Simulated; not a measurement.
BW:
Space group Fm-3m (No. 225); a = b = c = 4.436 Å, α = β = γ = 90.00°

```tsv
atom	site	symmetry	x	y	z
B	4a	m-3m	0.0000	0.0000	0.0000
W	4b	m-3m	0.5000	0.5000	0.5000
```
(The calculation used a cell of 2 atoms; values per cell refer to that cell.)

Relaxed with PBEsol.

Decompose the optical modes at the zone centre into irreducible representations, and say which are infrared and Raman allowed.

Point group m-3m: Γ_opt = T1u. Infrared: T1u. Raman: none.

Assign frequencies (DFPT, DFT-PBEsol with PAW potentials).

T1u 596 cm⁻¹.

The start of the workflow was typed in or built on a structure type; neither database checked (COD, Materials Project) lists it. COD files the formula under space group No. 141, so this cell is another polymorph or a model. Its standing as an ambient phase is unchecked. The PBEsol relaxation kept the symmetry of its start; of distortions, only those at the zone centre were tested. The run is not spin-polarised. The volume moved by -19 % from the start of the relaxation. As this level gives no gap, phonon frequencies hold no LO–TO term and depend on the k-mesh and smearing (Fermi–Dirac, 0.1 eV here). Scalar-relativistic: spin–orbit coupling is off unless named, which matters more the heavier the elements.

Potentials: the earlier of the program's two PAW sets. The files were generated under PBE; for other functionals the program regenerates the frozen cores, and for LDA and PBEsol the local potential too.
